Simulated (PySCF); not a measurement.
**Data sheet of C5H7FO (SMILES C[C@H]1CO/C1=C\F)**

**Molecular properties.** Dipole moment: 3.42 D (PBE/def2-TZVP, PySCF) [1]. Dipole moment: 3.77 D (ωB97X/def2-TZVP, PySCF) [1]. Highest occupied level: -5.03 eV (PBE/def2-TZVP, PySCF) [1]. Highest occupied level: -8.62 eV (ωB97X/def2-TZVP, PySCF) [1]. Mean static polarisability: 64.8 bohr³ (PBE/def2-TZVP, PySCF) [1]. Mean static polarisability: 62.2 bohr³ (ωB97X/def2-TZVP, PySCF) [1]. Orbital gap: 4.80 eV (PBE/def2-TZVP, PySCF) [1]. Orbital gap: 11.39 eV (ωB97X/def2-TZVP, PySCF) [1].

[1] gas phase, geometry B3LYP-D3(BJ)/def2-SVP.

Levels differ between rows, so values are not all on one footing.
